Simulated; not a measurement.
SiO2:
```
SiO2
1.0
   -4.46933     4.46933     2.61576
    4.46933    -4.46933     2.61576
    4.46933     4.46933    -2.61576
Si O
4 8
Cartesian
  1.58181   1.58181   0.00000
  2.88751   2.88751   2.61576
  2.88751  -2.88751   2.61576
 -2.88751   2.88751   2.61576
  2.23466   2.23466   1.30788
 -2.23466   2.23466   1.30788
  2.23466   2.23466  -1.30788
  2.23466  -2.23466   1.30788
  1.86677   0.00000   0.00000
  7.07189   0.00000   0.00000
  0.00000   1.86677   0.00000
  0.00000   7.07189   0.00000
```

Relaxed with r²SCAN.

Task: Give charges and volumes of the independent atoms from Bader basins, with the unnamed program at the r²SCAN level (PAW).

Result: 

```
atom  Bader charge (e)  Bader volume (Å³)
----  ----------------  -----------------
Si1              +3.38                2.7
O5               -1.69               18.6
O9               -1.69               18.5
```

Summed over all atoms, these volumes fall short of the cell volume (209 Å³): part of the cell is assigned to no atom.

Space group I4/mmm. The first step of the workflow began from a Materials Project structure, measured or hypothetical; the Crystallography Open Database copy checked does not list it. It is not the phase usual at ambient conditions (space group No. 92, 152, 154). Symmetry was held in the r²SCAN relaxation. At this level the phase is dynamically unstable (imaginary phonons).

Potentials: the later of the program's two PAW sets.
